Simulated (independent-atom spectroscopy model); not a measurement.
## Microprobe k-ratios of In₂HgTe₄

Material: In₂HgTe₄, density 6.6 g/cm³ (from a cell in the Crystallography Open Database). k-ratios are calculated against notional pure-element standards by Monte Carlo with 8000 tracks; absorption is included, secondary fluorescence is not, and H to Be give no line.

Input settings:

```yaml
task: "epma"
elements: ["In", "Hg", "Te"]
counts: [2, 1, 4]
density: 6.6   # g/cm^3
beam_energy: 20.0   # keV
take_off_angle: 40   # deg
```

Beam 20 keV at normal incidence, take-off angle 40°.

```
 line  mass share (%)  k-ratio  k / mass fraction  escaping fraction  mean depth (nm)
In Lα            24.4    0.224               0.92               0.73              420
Hg Mα            21.3    0.178               0.83               0.60              440
Te Lα            54.3    0.470               0.87               0.75              410
```

Run: 0.63 s of CPU time on 1 thread of Intel(R) Xeon(R) Processor @ 2.60GHz (shared host), peak memory 0.87 GiB. The time includes the standards where they had not yet been cached.
